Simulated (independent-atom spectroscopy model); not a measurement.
Line intensities are computed for a thin foil, without absorption or detector efficiency. Only a fixed set of main lines is modelled (Kα, Kβ; from Sc Lℓ, Lη, Lα, Lβ1-4,6,15, Lγ1-3; from Gd Mα and Mβ, which are rough), and Siegbahn partners within 80 eV are merged at their weighted mean. Lines under 0.5 % are left out. Conditions: 200 keV beam, spectrum up to 20 keV.

Question: Which composition gives this spectrum?

| energy (keV) | relative intensity |
| --- | --- |
| 1.120 | 4.7 |
| 1.155 | 1.8 |
| 1.282 | 100.0 |
| 1.317 | 42.3 |
| 1.384 | 5.9 |
| 1.909 | 55.1 |
| 1.977 | 16.8 |
| 4.649 | 7.9 |
| 5.042 | 3.5 |
| 5.062 | 0.54 |
| 5.143 | 0.82 |
| 5.384 | 1.3 |
| 5.792 | 0.58 |
| 7.822 | 1.6 |
| 8.904 | 34.2 |
| 10.176 | 2.0 |
| 10.354 | 13.8 |
| 10.511 | 2.5 |
| 10.532 | 81.9 |
| 10.596 | 6.2 |
| 11.724 | 12.0 |
| 12.096 | 2.6 |
| 12.466 | 1.2 |

In this model the signal per atom, relative to the largest, is 0.605 for the peak at 1.282, 1.00 for the peak at 1.909, 0.573 for the peak at 4.649.

A. La₂As₁₀Os₃
B. La₂As₁₁Os₃
C. LaAs₁₂Os₄
D. La₂As₁₁Os₄

Answer: C. Assignments: 1.120 As Lℓ, 1.155 As Lη, 1.282 As Lα1,2, 1.317 As Lβ1, 1.384 As Lβ3,4, 1.909 Os Mα1,2, 1.977 Os Mβ, 4.649 La Lα1,2, 5.042 La Lβ1, 5.062 La Lβ4, 5.143 La Lβ3, 5.384 La Lβ2,15, 5.792 La Lγ1, 7.822 Os Lℓ, 8.904 Os Lα1,2, 10.176 Os Lβ4, 10.354 Os Lβ1, 10.511 Os Lβ3, 10.532 As Kα1,2, 10.596 Os Lβ2,15, 11.724 As Kβ1,3, 12.096 Os Lγ1, 12.466 Os Lγ2,3. Intensity over signal per atom gives As 100.0/0.605 ≈ 170, Os 55.1/1.00 ≈ 55, La 7.9/0.573 ≈ 14, in the ratio 12 : 4 : 1.
